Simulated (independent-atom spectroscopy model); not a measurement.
**Neutron scattering length density of CeSi₂Ru₂**

Material: CeSi₂Ru₂, density 7.714 g/cm³ (from a cell in the Crystallography Open Database). Computed from tabulated neutron scattering lengths and cross sections; absorption goes as the wavelength, and magnetic scattering is left out.

Wavelength 6 Å.

```
Scattering length density                                : 3.17 × 10⁻⁶ Å⁻²
Critical q                                               : 0.0126 Å⁻¹
Absorption coefficient                                   : 0.237 cm⁻¹
Incoherent coefficient                                   : 0.00942 cm⁻¹
N × coherent cross section (no crystal structure)        : 0.230 cm⁻¹
1/e length, absorption and incoherent                    : 40.6 mm
X-ray scattering length density at Cu Kα (rₑNΣf₁, Henke) : 56.8 × 10⁻⁶ Å⁻²
```
